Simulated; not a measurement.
**Polymorphs of Si**

5 relaxations of Si ended in 4 distinct structures. The numbers are results of r2SCAN+rVV10 (plane waves to 500 eV, PAW, scalar-relativistic), not measurements.

| # | space group | Pearson | type | E − E(lowest) (eV/atom) | V (Å³/atom) | gap (eV, no SOC) | coordination | runs ending here |
|---|---|---|---|---|---|---|---|---|
| 1 | Fd-3m | cF8 | diamond type | 0.000 | 20.07 | 0.73 | Si 4 (tetrahedral) | 1 |
| 2 | Pm-3m | cP1 | – | 0.44 | 16.08 | 0.00 | – | 2 |
| 3 | P6₃/mmc | hP12 | – | 0.50 | 19.19 | 0.00 | – | 1 |
| 4 | P6₃/mmc | hP4 | – | 0.68 | 23.99 | 0.00 | – | 1 |

Coordination numbers (neighbours up to the widest gap in distance over summed covalent radii, below 1.35; n+m marks a second, longer set). Fd-3m, cF8, diamond type is the lowest among the structures calculated here.

```cif
data_Si8
_chemical_formula_sum 'Si8'
_space_group_name_H-M_alt 'Fd-3m :1'
_space_group_IT_number 227
_space_group_name_Hall 'F 4d 2 3 -1d'
_cell_length_a 5.43536
_cell_length_b 5.43536
_cell_length_c 5.43536
_cell_angle_alpha 90.000
_cell_angle_beta 90.000
_cell_angle_gamma 90.000
loop_
_atom_site_label
_atom_site_type_symbol
_atom_site_symmetry_multiplicity
_atom_site_Wyckoff_symbol
_atom_site_fract_x
_atom_site_fract_y
_atom_site_fract_z
_atom_site_occupancy
Si1 Si 8 b 0.50000 0.50000 0.50000 1
```
(The calculation used a cell of 2 atoms; values per cell refer to that cell.)

Each run could gain symmetry but not lose that of its start, so entries can be saddle points. From databases, or of a type measured for this composition: Fd-3m, cF8, diamond type; the others are generated cells (placed on structure types, drawn at random, substituted or restacked) that were not matched to a known phase here. Energies are at zero temperature and pressure, without zero-point motion. The runs use different k-meshes, so differences are rounded accordingly. No spin polarisation in the result.
